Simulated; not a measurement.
Si$_{3}$N$_{4}$ in space group P6_3/m (No. 176; Si on 6h, N on 2d, N on 6h) under volume change, plane-wave PAW r²SCAN, shape and atoms relaxed at each volume.

```csv
V (Å³/atom),E − E(relaxed) (meV/atom),P (GPa),gap on the k-mesh (eV)
9.461,?,?,?
9.773,32.8,17.71,5.23
10.085,7.8,8.22,5.11
10.397,0.0,0.00,5.00
10.709,?,?,?
11.021,27.1,-13.29,4.77
11.333,58.3,-18.63,–
```

### Question
Fill in the missing entries.

### Answer

- 10.709, E − E(relaxed) (meV/atom): 7.1
- 10.709, P (GPa): -7.13
- 10.709, gap on the k-mesh (eV): 4.89
- 9.461, E − E(relaxed) (meV/atom): 77.7
- 9.461, P (GPa): 28.64
- 9.461, gap on the k-mesh (eV): 5.34

### Question
What does a third-order Birch–Murnaghan fit give for V₀, B₀ and B′?

### Answer
V₀ = 10.40 Å³/atom, B₀ = 254 GPa, B′ = 3.8.

The cell was relaxed with r²SCAN under the symmetry of its start; phonons on a q-mesh show no instability.

Potentials: the earlier of the program's two PAW sets. The files were generated under PBE; for other functionals the program regenerates the frozen cores, and for LDA and PBEsol the local potential too.
